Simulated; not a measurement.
SrClF in space group P4/nmm (No. 129; Sr on 2c, Cl on 2c, F on 2a) is relaxed with PBEsol (plane waves, PAW). What lattice parameters of the conventional cell result?

a = 4.085 Å, c = 6.913 Å.

Give the free coordinates with the occupied sites.

In one choice of origin and axes:

| atom | site | symmetry | x | y | z |
|---|---|---|---|---|---|
| Sr | 2c | 4mm | 0.5000 | 0.0000 | 0.2013 |
| Cl | 2c | 4mm | 0.0000 | 0.5000 | 0.3564 |
| F | 2a | -4m2 | 0.0000 | 0.0000 | 0.0000 |

Is it a metal or does it have a gap at this level?

A gap of 5.73 eV, direct.

The first step of the workflow began from a Materials Project structure, measured or hypothetical; the Crystallography Open Database files this formula in space group No. 129, but the cells were not matched. Whether it is the stable phase at ambient conditions was not checked. The cell was relaxed with PBEsol under the symmetry of its start; whether a distortion lowers the energy is not shown. Spin–orbit coupling is left out wherever it is not named.

Potentials: the later of the program's two PAW sets.
